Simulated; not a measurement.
## How far is this Na2Te from the hull?

These are results of an electronic-structure code, DFT PBE, scalar-relativistic, plane waves, PAW, not measurements. All cells share a 420 eV cutoff and Γ-centred k meshes spaced at most about 0.3 Å⁻¹ (2π included). No spin polarisation.

Formation energies are uncorrected and refer to the elements' standard structures at the same level.

Temperature and zero-point effects are left out. These runs have no spin–orbit coupling, which can matter for Te. The reference form of Te is held partly by dispersion forces, which this level lacks.

The competitors are the elements and 2 reference phases of this chemical system (from databases or known types: Na2Te, NaTe3), relaxed at the same level; other known phases may be missing.

The candidate was reached from: ScCu2 type (I4/mmm).

```
Na Te
1.0
    -2.18218    2.18218    4.54380
     2.18218   -2.18218    4.54380
     2.18218    2.18218   -4.54380
Na Te
2 1
Direct
  0.65620 0.65620 0.00000
  0.34380 0.34380 0.00000
  0.00000 0.00000 0.00000
```

Q: Where does it stand against these competitors?

A: Not the lowest form: another structure of the same formula lies lower. Its formation energy is -0.783 eV/atom. The lowest competing phase at this composition is this:

```
phase      space group  source  share of atoms  ΔE_f (eV/atom)
Na2Te  Fm-3m (No. 225)     COD          1.0000          -0.940
```

The candidate lies 157 meV/atom above this phase. The candidate matches no cell in the subsets of the Crystallography Open Database and the Materials Project at hand. It is metastable at best. Whether it is a true minimum wasn't tested by phonons.
